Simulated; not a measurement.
Property card for TePb

TePb:
```
CELL_PARAMETERS angstrom
      0.00000     3.64487     3.64487
      3.64487     0.00000     3.64487
      3.64487     3.64487     0.00000
ATOMIC_POSITIONS crystal
  Te 0.75000 0.75000 0.75000
  Pb 0.00000 0.00000 0.00000
```

Space group F-43m (No. 216), zinc blende; conventional cell a = b = c = 7.2897 Å, α = β = γ = 90.00°.

Method: DFT-HSE06 with PAW potentials. Structure relaxed to zero pressure with the same functional. Other levels are named where they apply.

**Cell and energy**

Volume per atom: 48.42 Å³
Density: 5.74 g/cm³

**Electronic structure**

Band gap: 0.98 eV (indirect)
Valence-band maximum: at W
Conduction-band minimum: at X (3 equivalent valleys)
Smallest direct gap on the standard path: 1.63 eV

**Mechanics**

- Bulk modulus (Birch–Murnaghan fit) = 26.5 GPa
- Pressure derivative B′ = 4.2

**Charges**

Bader charges: Te -0.78, Pb +0.78 e

A made-up cell: these elements were put on the sites of a structure type; neither database checked (COD, Materials Project) lists it. It is not the phase usual at ambient conditions (space group No. 225). The cell was relaxed with HSE06 under the symmetry of its start; its stability against distortions is not shown here. The hybrid was solved on a coarse mesh, the path and, where they were found, the r²SCAN edge points; its band edges are the extreme levels among these. Scalar-relativistic: spin–orbit coupling is off unless named, which matters more the heavier the elements.

Potentials: the later of the program's two PAW sets.
